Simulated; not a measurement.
Input, command and steps of a relaxation.

```yaml
crystal:
  lattice:
    - [6.1137249624, 0.0, 0.0]
    - [0.0, 6.1137249624, 0.0]
    - [0.0, 0.0, 7.4643160515]
  atoms:
    - { symbol: Sr, position: [0.0, 0.5, 0.5] }
    - { symbol: Sr, position: [0.5, 0.0, 0.5] }
    - { symbol: Zn, position: [0.0, 0.0, 0.0] }
    - { symbol: Zn, position: [0.5, 0.5, 0.0] }
    - { symbol: Cl, position: [0.0, 0.0, 0.2859] }
    - { symbol: Cl, position: [0.5, 0.5, 0.7141] }
    - { symbol: Cl, position: [0.0, 0.0, 0.7141] }
    - { symbol: Cl, position: [0.5, 0.5, 0.2859] }
    - { symbol: Cl, position: [0.294, 0.794, 0.0] }
    - { symbol: Cl, position: [0.206, 0.294, 0.0] }
    - { symbol: Cl, position: [0.706, 0.206, 0.0] }
    - { symbol: Cl, position: [0.794, 0.706, 0.0] }
basis:
  ecutwfc: 420
kpoints:
  mp_grid: { grid: [4, 4, 4] }
hamiltonian:
  xc: pbe
scf:
  occupations: { method: gaussian, width: 0.1 }
  lower_state_search: "off"
output:
  forces: true
  stress: true
  eigenvalues: true
relax:
  adjacent_minimum: "off"
  f_tol: 0.04
  max_steps: 70
  cell: { stress_tol: 0.4 }
```

```bash
dft run input.yaml --threads 1 --pin off --max-ram 2560MiB --backend cpu --events-out ev --progress --plain --runs-dir out
```

Method: DFT PBE, scalar-relativistic, plane waves, PAW.

Of 7 frames 7 are shown, positions in Å and forces in eV/Å; the SCF threshold varies from step to step. Steps run on the plane waves of an earlier cell, with a Pulay correction in the pressure. The basis is chosen afresh for the last frame, the zero of the energies, and at times for earlier ones too; energy and pressure step there, also at an unchanged geometry.

```xyz
12
Lattice="6.1137 0.0000 0.0000 0.0000 6.1137 0.0000 0.0000 0.0000 7.4643" Properties=species:S:1:pos:R:3:forces:R:3 pbc="T T T" step=1 free_energy_over_end_meV_per_atom=384.94 pressure_GPa=13.99
Sr    0.0000    3.0569    3.7322    0.0000    0.0000    0.0000
Sr    3.0569    0.0000    3.7322    0.0000    0.0000    0.0000
Zn    0.0000    0.0000    0.0000    0.0000    0.0000    0.0000
Zn    3.0569    3.0569    0.0000    0.0000    0.0000    0.0000
Cl    0.0000    0.0000    2.1340    0.0000    0.0000    4.6755
Cl    3.0569    3.0569    5.3303    0.0000    0.0000   -4.6755
Cl    0.0000    0.0000    5.3303    0.0000    0.0000   -4.6755
Cl    3.0569    3.0569    2.1340    0.0000    0.0000    4.6755
Cl    1.7974    4.8543    0.0000    0.8728    0.8728    0.0000
Cl    1.2594    1.7974    0.0000   -0.8728    0.8728    0.0000
Cl    4.3163    1.2594    0.0000   -0.8728   -0.8728    0.0000
Cl    4.8543    4.3163    0.0000    0.8728   -0.8728    0.0000
12
Lattice="6.3103 0.0000 0.0000 0.0000 6.3103 0.0000 0.0000 0.0000 7.4216" Properties=species:S:1:pos:R:3:forces:R:3 pbc="T T T" step=2 free_energy_over_end_meV_per_atom=111.89 pressure_GPa=5.95
Sr    0.0000    3.1551    3.7108    0.0000    0.0000    0.0000
Sr    3.1551    0.0000    3.7108    0.0000    0.0000    0.0000
Zn    0.0000    0.0000    0.0000    0.0000    0.0000    0.0000
Zn    3.1551    3.1551    0.0000    0.0000    0.0000    0.0000
Cl    0.0000    0.0000    2.3144    0.0000    0.0000    0.8355
Cl    3.1551    3.1551    5.1072    0.0000    0.0000   -0.8355
Cl    0.0000    0.0000    5.1072    0.0000    0.0000   -0.8355
Cl    3.1551    3.1551    2.3144    0.0000    0.0000    0.8355
Cl    1.9185    5.0736    0.0000    0.5671    0.5671    0.0000
Cl    1.2367    1.9185    0.0000   -0.5671    0.5671    0.0000
Cl    4.3918    1.2367    0.0000   -0.5671   -0.5671    0.0000
Cl    5.0736    4.3918    0.0000    0.5671   -0.5671    0.0000
12
Lattice="6.3506 0.0000 0.0000 0.0000 6.3506 0.0000 0.0000 0.0000 7.6756" Properties=species:S:1:pos:R:3:forces:R:3 pbc="T T T" step=3 free_energy_over_end_meV_per_atom=33.35 pressure_GPa=2.01
Sr    0.0000    3.1753    3.8378    0.0000    0.0000    0.0000
Sr    3.1753    0.0000    3.8378    0.0000    0.0000    0.0000
Zn    0.0000    0.0000    0.0000    0.0000    0.0000    0.0000
Zn    3.1753    3.1753    0.0000    0.0000    0.0000    0.0000
Cl    0.0000    0.0000    2.4117    0.0000    0.0000    0.3478
Cl    3.1753    3.1753    5.2639    0.0000    0.0000   -0.3478
Cl    0.0000    0.0000    5.2639    0.0000    0.0000   -0.3478
Cl    3.1753    3.1753    2.4117    0.0000    0.0000    0.3478
Cl    2.0756    5.2509    0.0000    0.1042    0.1042    0.0000
Cl    1.0997    2.0756    0.0000   -0.1042    0.1042    0.0000
Cl    4.2750    1.0997    0.0000   -0.1042   -0.1042    0.0000
Cl    5.2509    4.2750    0.0000    0.1042   -0.1042    0.0000
12
Lattice="6.3511 0.0000 0.0000 0.0000 6.3511 0.0000 0.0000 0.0000 7.9209" Properties=species:S:1:pos:R:3:forces:R:3 pbc="T T T" step=4 free_energy_over_end_meV_per_atom=16.06 pressure_GPa=0.68
Sr    0.0000    3.1756    3.9605    0.0000    0.0000    0.0000
Sr    3.1756    0.0000    3.9605    0.0000    0.0000    0.0000
Zn    0.0000    0.0000    0.0000    0.0000    0.0000    0.0000
Zn    3.1756    3.1756    0.0000    0.0000    0.0000    0.0000
Cl    0.0000    0.0000    2.5111    0.0000    0.0000    0.1390
Cl    3.1756    3.1756    5.4098    0.0000    0.0000   -0.1390
Cl    0.0000    0.0000    5.4098    0.0000    0.0000   -0.1390
Cl    3.1756    3.1756    2.5111    0.0000    0.0000    0.1390
Cl    2.0732    5.2488    0.0000    0.0523    0.0523    0.0000
Cl    1.1023    2.0732    0.0000   -0.0523    0.0523    0.0000
Cl    4.2779    1.1023    0.0000   -0.0523   -0.0523    0.0000
Cl    5.2488    4.2779    0.0000    0.0523   -0.0523    0.0000
12
Lattice="6.2872 0.0000 0.0000 0.0000 6.2872 0.0000 0.0000 0.0000 8.2441" Properties=species:S:1:pos:R:3:forces:R:3 pbc="T T T" step=5 free_energy_over_end_meV_per_atom=5.20 pressure_GPa=0.10
Sr    0.0000    3.1436    4.1220    0.0000    0.0000    0.0000
Sr    3.1436    0.0000    4.1220    0.0000    0.0000    0.0000
Zn    0.0000    0.0000    0.0000    0.0000    0.0000    0.0000
Zn    3.1436    3.1436    0.0000    0.0000    0.0000    0.0000
Cl    0.0000    0.0000    2.6403    0.0000    0.0000    0.0787
Cl    3.1436    3.1436    5.6038    0.0000    0.0000   -0.0787
Cl    0.0000    0.0000    5.6038    0.0000    0.0000   -0.0787
Cl    3.1436    3.1436    2.6403    0.0000    0.0000    0.0787
Cl    2.0716    5.2152    0.0000   -0.0750   -0.0750    0.0000
Cl    1.0720    2.0716    0.0000    0.0750   -0.0750    0.0000
Cl    4.2156    1.0720    0.0000    0.0750    0.0750    0.0000
Cl    5.2152    4.2156    0.0000   -0.0750    0.0750    0.0000
12
Lattice="6.2303 0.0000 0.0000 0.0000 6.2303 0.0000 0.0000 0.0000 8.5376" Properties=species:S:1:pos:R:3:forces:R:3 pbc="T T T" step=6 free_energy_over_end_meV_per_atom=1.47 pressure_GPa=0.10
Sr    0.0000    3.1151    4.2688    0.0000    0.0000    0.0000
Sr    3.1151    0.0000    4.2688    0.0000    0.0000    0.0000
Zn    0.0000    0.0000    0.0000    0.0000    0.0000    0.0000
Zn    3.1151    3.1151    0.0000    0.0000    0.0000    0.0000
Cl    0.0000    0.0000    2.7717    0.0000    0.0000   -0.0032
Cl    3.1151    3.1151    5.7660    0.0000    0.0000    0.0032
Cl    0.0000    0.0000    5.7660    0.0000    0.0000    0.0032
Cl    3.1151    3.1151    2.7717    0.0000    0.0000   -0.0032
Cl    2.0343    5.1495    0.0000    0.0141    0.0141    0.0000
Cl    1.0808    2.0343    0.0000   -0.0141    0.0141    0.0000
Cl    4.1959    1.0808    0.0000   -0.0141   -0.0141    0.0000
Cl    5.1495    4.1959    0.0000    0.0141   -0.0141    0.0000
12
Lattice="6.2303 0.0000 0.0000 0.0000 6.2303 0.0000 0.0000 0.0000 8.5376" Properties=species:S:1:pos:R:3:forces:R:3 pbc="T T T" step=7 free_energy_over_end_meV_per_atom=0.00 pressure_GPa=0.15
Sr    0.0000    3.1151    4.2688    0.0000    0.0000    0.0000
Sr    3.1151    0.0000    4.2688    0.0000    0.0000    0.0000
Zn    0.0000    0.0000    0.0000    0.0000    0.0000    0.0000
Zn    3.1151    3.1151    0.0000    0.0000    0.0000    0.0000
Cl    0.0000    0.0000    2.7717    0.0000    0.0000   -0.0020
Cl    3.1151    3.1151    5.7660    0.0000    0.0000    0.0020
Cl    0.0000    0.0000    5.7660    0.0000    0.0000    0.0020
Cl    3.1151    3.1151    2.7717    0.0000    0.0000   -0.0020
Cl    2.0343    5.1495    0.0000    0.0131    0.0131    0.0000
Cl    1.0808    2.0343    0.0000   -0.0131    0.0131    0.0000
Cl    4.1959    1.0808    0.0000   -0.0131   -0.0131    0.0000
Cl    5.1495    4.1959    0.0000    0.0131   -0.0131    0.0000
```

The start puts this composition into another compound's structure type, which needn't suit it. At the end the space group is P4/mbm (tolerance 0.05 Å).

Time: 3.3 min on 1 thread of Arm Neoverse V1 (shared host), peak memory 0.66 GiB.

The k mesh is coarse.